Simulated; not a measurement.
OsN$_{3}$ (ReO3 type, space group No. 221) is relaxed with plane-wave PAW PBEsol. What lattice parameters of the conventional cell result?

a = 3.789 Å.

These are the values of the symmetrised cell.

Is it a metal or does it have a gap at this level?

No gap at this level.

Space group Pm-3m (ReO3 type). The start of the workflow was typed in or built on a structure type; neither database checked (COD, Materials Project) lists it. Whether it is the stable phase at ambient conditions was not checked. Symmetry was held in the PBEsol relaxation; its stability against distortions is not shown here. The workflow began spin-polarised and lost its moments. The cell computed holds one magnetic atom, so no antiferromagnetic order was within reach. Its formation energy is positive at this level, so the cell may be metastable or incomplete. Spin–orbit coupling is left out wherever it is not named.

Potentials: the earlier of the program's two PAW sets. The files were generated under PBE; for other functionals the program regenerates the frozen cores, and for LDA and PBEsol the local potential too.
